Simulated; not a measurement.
Q: Name crystals whose computed values (plane-wave PAW PBE) fall in these windows: gap (eV) 0.97 to 1.4; electron conductivity mass (mₑ) 0.087 to 0.10; B₀ by P(V) fit (GPa) 52 to 67.

A: 

```csv
crystal,gap (eV),electron conductivity mass (mₑ),B₀ by P(V) fit (GPa)
"ZnSe, wurtzite",1.19,0.093,56.3
```
Others may fit too.

Not the usual ambient phase: ZnSe, wurtzite. The cell was relaxed under the symmetry of its start. Spin–orbit coupling is left out wherever it is not named.

Potentials: the later of the program's two PAW sets.
